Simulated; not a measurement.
An elastic tensor (GPa, Voigt order, standard axes) from plane-wave PAW PBEsol:

```
     1    2    3    4    5    6
-  ---  ---  ---  ---  ---  ---
1  106  152  152  0.0  0.0  0.0
2  152  106  152  0.0  0.0  0.0
3  152  152  106  0.0  0.0  0.0
4  0.0  0.0  0.0  0.4  0.0  0.0
5  0.0  0.0  0.0  0.0  0.4  0.0
6  0.0  0.0  0.0  0.0  0.0  0.4
```

Problem. Pick the material that matches.
A. WC, CsCl type
B. Pt, diamond
C. Mg, Fd-3m (Mg on 8a, Mg on 16d)

Solution. B, Pt, diamond

The start of the workflow was typed in or built on a structure type; neither database checked (COD, Materials Project) lists it. It is not the phase usual at ambient conditions (space group No. 225). Symmetry was held in the PBEsol relaxation. At this level the phase is mechanically unstable. The run is not spin-polarised. As this level gives no gap, shear constants depend on the k-mesh and smearing (Fermi–Dirac, 0.1 eV here). On the denser mesh and wider smearing of the elastic run this cell carries a stress of 0.4 GPa. Scalar-relativistic: spin–orbit coupling is off unless named, which matters more the heavier the elements.

Potentials: the earlier of the program's two PAW sets. The files were generated under PBE; for other functionals the program regenerates the frozen cores, and for LDA and PBEsol the local potential too.
